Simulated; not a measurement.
The start is a generated cell, Sn built in the lonsdaleite structure type. The structure is fully relaxed (lattice and positions, P = 0) with PBE (plane waves to 420 eV, PAW, scalar-relativistic). First-step values are on the input's coarse k-mesh.

Input (later rounds restart from its end on a renewed k-mesh):
Input:
```yaml
crystal:
  lattice:
    - [4.3205297, 0, 0]
    - [-2.1602648, 3.7416885, 0]
    - [0, 0, 7.206051]
  atoms:
    - { symbol: Sn, position: [0.33333333, 0.66666667, 0.05995] }
    - { symbol: Sn, position: [0.66666667, 0.33333333, 0.55995] }
    - { symbol: Sn, position: [0.66666667, 0.33333333, 0.94005] }
    - { symbol: Sn, position: [0.33333333, 0.66666667, 0.44005] }
basis: { ecutwfc: 420, ecutrho_ratio: 4, xc_grid: 2, fft_grid_basis: typed }
kpoints: { mp_grid: { grid: [9, 9, 5] } }
hamiltonian:
  xc: pbe
  dispersion: none
  pseudopotentials: { paw: { folder: ./paw }, kind: paw }
scf: { occupations: { method: fermi_dirac, width: 0.05 } }
relax: { f_tol: 0.01, max_steps: 100, cell: { stress_tol: 0.02 } }
output: { forces: true, stress: true }
```

| Quantity | Value |
|---|---|
| Initial pressure | +15.0 GPa (positive: the cell is compressed) |
| Largest initial force | 0.75 eV/Å, on Sn1, Sn2, Sn3, Sn4 (atoms numbered as listed) |
| Outcome | The space group stays P6₃/mmc (No. 194) (the run could not lower it); the end is AFLOW prototype A_hP4_194_f (as in C), with 4 atoms in the primitive cell |
| Energy released | 0.29 eV/atom |
| Volume change | +26.2 %, from 29.12 to 36.76 Å³/atom |
| Shortest distances (start → end) | The closest pairs of elements (up to four, under 3.6 Å), start → end: Sn–Sn 2.64 → 2.88 Å |
| Optimiser moves | 8 |

Relaxed structure:

Space group P6₃/mmc (No. 194); a = 4.692 Å, b = 4.692 Å, c = 7.714 Å, α = 90.00°, β = 90.00°, γ = 120.00°

| atom | site | symmetry | x | y | z |
|---|---|---|---|---|---|
| Sn | 4f | 3m. | 0.3333 | 0.6667 | 0.0626 |

Final values are on a 12×12×6 k-mesh of the relaxed cell. No spin polarisation in the result.

The run could not lose the symmetry of its start; a randomly shaken copy of 8 atoms returns to this structure.

The relaxed structure here is a generated cell of Sn: the first start was made by placing the elements on the sites of a structure type, and the end was not matched to a known phase here, so it may be hypothetical. Known forms of Sn include space group No. 141, 227.
